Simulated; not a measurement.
One stationary structure of C. Space group P6₃/mmc (No. 194), AFLOW prototype A_hP4_194_f (as in C). Level of theory: r2SCAN (plane waves to 500 eV, PAW, scalar-relativistic).

```xyz
4
Lattice="2.5032 0.0000 0.0000 -1.2516 2.1678 0.0000 0.0000 0.0000 4.1689" Properties=species:S:1:pos:R:3 pbc="T T T"
C      0.0000     1.4452     0.2615
C      1.2516     0.7226     2.3459
C      1.2516     0.7226     3.9073
C      0.0000     1.4452     1.8229
```

Question: Predict the band gap from r2SCAN.

Answer: 3.60 eV, indirect (valence top at Γ, conduction bottom at K) (no spin-orbit coupling).

Question: What smallest direct gap does r2SCAN give?

Answer: 5.24 eV at Γ.

No spin polarisation in the result.

The run could not lose the symmetry of its start; a randomly shaken copy of 8 atoms returns to this structure.
